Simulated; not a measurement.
# Ba4TiN4 — quadrupolar parameters

The cell is a computed structure from the Materials Project (it need not be an observed phase), taken as it stands.

Space group P-1 (No. 2); a = 6.8161, b = 6.9107, c = 9.6890 Å, α = 72.38°, β = 80.35°, γ = 66.14°.

| site | Wyckoff | site symmetry | x | y | z |
| --- | --- | --- | --- | --- | --- |
| Ba1 | 2i | 1 | 0.7788 | 0.5756 | 0.1528 |
| Ba3 | 2i | 1 | 0.7382 | 0.2256 | 0.9642 |
| Ba5 | 2i | 1 | 0.7156 | 0.5032 | 0.5629 |
| Ba7 | 2i | 1 | 0.2168 | 0.9683 | 0.6196 |
| Ti | 2i | 1 | 0.7348 | 0.8399 | 0.7552 |
| N11 | 2i | 1 | 0.9562 | 0.6914 | 0.6224 |
| N13 | 2i | 1 | 0.9086 | 0.8136 | 0.9108 |
| N15 | 2i | 1 | 0.5484 | 0.6706 | 0.8170 |
| N17 | 2i | 1 | 0.4307 | 0.8600 | 0.3596 |

One atom of each set is listed.

Computed with an electronic-structure code: DFT, PBE, plane waves and PAW, scalar-relativistic, 420 eV cutoff, Γ-centred 5×5×3 k-points, Fermi–Dirac smearing 0.02 eV.

C_Q = eQV_zz/h, which is 24.18 MHz for Q = 1 b and V_zz = 10²¹ V/m²; η = (V_xx − V_yy)/V_zz.

¹³⁷Ba: I = 3/2, Q = 236.0 mb; 49Ti: I = 7/2, Q = 247.0 mb; 14N: I = 1, Q = 20.44 mb. Q values from Pyykkö, Mol. Phys. 116, 1328 (2018).

```
site  atoms                                   first shell  V_xx, V_yy, V_zz (10²¹ V/m²)     η  C_Q (MHz)
 Ba1      2        3 N at 2.67–2.84 Å; also 2 N at 3.24 Å           -4.49, -9.89, 14.38  0.38       82.1
 Ba3      2                            4 N at 2.69–2.81 Å           7.72, 11.38, -19.10  0.19       -109
 Ba5      2                            5 N at 2.68–2.91 Å          -3.66, -13.69, 17.35  0.58       99.0
 Ba7      2  6 N at 2.79–3.39 Å; also 3 Ba at 3.71–3.73 Å          -4.45, -14.03, 18.48  0.52        105
  Ti      2                            4 N at 1.97–1.99 Å             0.11, 2.57, -2.68  0.92      -16.0
 N11      2      1 Ti at 1.97 Å; also 5 Ba at 2.68–3.09 Å           -0.035, -1.62, 1.65  0.96      0.817
 N13      2      1 Ti at 1.99 Å; also 4 Ba at 2.67–2.84 Å            0.064, 1.76, -1.82  0.93     -0.901
 N15      2      1 Ti at 1.97 Å; also 5 Ba at 2.69–3.24 Å             0.27, 1.31, -1.58  0.66     -0.779
 N17      2      1 Ti at 1.99 Å; also 5 Ba at 2.84–3.24 Å             1.11, 1.63, -2.74  0.19      -1.35
```

At N17 V_zz points along its bond to Ti (within 7°).

Without spin–orbit coupling (the program notes it for Ba) the gradients can shift by some per cent, and by up to a factor of two, as the program warns. Where η is near 1 the sign of V_zz means little.

The run took 4.5 min of wall time (4.2 min of CPU time) and 1.4 GiB at its peak, on 2 threads of Intel Xeon Processor @ 2.50GHz (Skylake/Cascade Lake) (x86_64; 62 cores open to the job, memory cap 5.0 GiB, no GPU), a shared host with a load of 0.9 a core.
